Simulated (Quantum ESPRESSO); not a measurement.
How field gradients follow strain in K2NaYF6 (Fm-3m)

```yaml
crystal:
  lattice:
    - [0.00000, 4.45829, 4.45829]
    - [4.45829, 0.00000, 4.45829]
    - [4.45829, 4.45829, 0.00000]
  atoms:
    - { symbol: K, position: [0.75000, 0.75000, 0.75000] }
    - { symbol: K, position: [0.25000, 0.25000, 0.25000] }
    - { symbol: Na, position: [0.50000, 0.50000, 0.50000] }
    - { symbol: Y, position: [0.00000, 0.00000, 0.00000] }
    - { symbol: F, position: [0.75679, 0.24321, 0.24321] }
    - { symbol: F, position: [0.24321, 0.75679, 0.75679] }
    - { symbol: F, position: [0.24321, 0.75679, 0.24321] }
    - { symbol: F, position: [0.75679, 0.24321, 0.75679] }
    - { symbol: F, position: [0.24321, 0.24321, 0.75679] }
    - { symbol: F, position: [0.75679, 0.75679, 0.24321] }
```
The cell was made here from a computed Materials Project entry: atoms relaxed in the unchanged cell (PBE without dispersion, pw.x of a modified build of Quantum ESPRESSO, symmetry kept). The parent is K2NaYF6 in Fm-3m; whether this form has been observed was not checked. Stability against distortions was not tested. The run has no spin polarisation.

The last row's change in full: strained by +2 % along the cube axis and by -1 % across it, atoms relaxed (PBE, pw.x of Quantum ESPRESSO); the other rows go along the same path.

Method: field gradients by PBE PAW (JTH datasets; density from pw.x of Quantum ESPRESSO, gradients reconstructed from it by a script), 30 Ha, k-mesh 5×5×5 through Γ. Values are those of the named site's first atom. Cores are frozen. Against all-electron runs on small test molecules, this scheme's |Vzz| missed by +10 % on K, −6 to +4 % (−29 % in KF) on F. Na, Y had no test against all-electron runs.

Unchanged cell: Vzz Na (a.u.) = 0.000, Vzz Y (a.u.) = 0.000, Vzz F2 (a.u.) = 0.032.

Q: How do these values move along the path (axial strain (%): -2, +2)?

A: 
| axial strain (%) | Vzz Na (a.u.) | Vzz Y (a.u.) | Vzz F2 (a.u.) |
|---|---|---|---|
| -2 | -0.072 | -0.181 | 0.010 |
| 0 | 0.000 | 0.000 | 0.032 |
| +2 | 0.068 | 0.161 | 0.047 |

As single numbers, gradients under 0.02 a.u. lie near what cutoff and mesh leave (some 0.003 a.u. in our sweeps); these rows share cutoff and mesh counts, so their differences are steadier.
